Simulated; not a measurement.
Li$_{3}$BrO (anti-perovskite, Pm-3m) is relaxed with plane-wave PAW PBEsol. What lattice parameters of the conventional cell result?

a = 3.936 Å.

Is it a metal or does it have a gap at this level?

A gap of 4.32 eV, direct.

The workflow started from a Materials Project entry (that database holds measured and hypothetical structures alike); the Crystallography Open Database files this formula in space group No. 221, but the cells were not matched. Whether it is the stable phase at ambient conditions was not checked. The cell was relaxed with PBEsol under the symmetry of its start; whether a distortion lowers the energy is not shown. Scalar-relativistic: spin–orbit coupling is off unless named, which matters more the heavier the elements.

Potentials: the later of the program's two PAW sets.
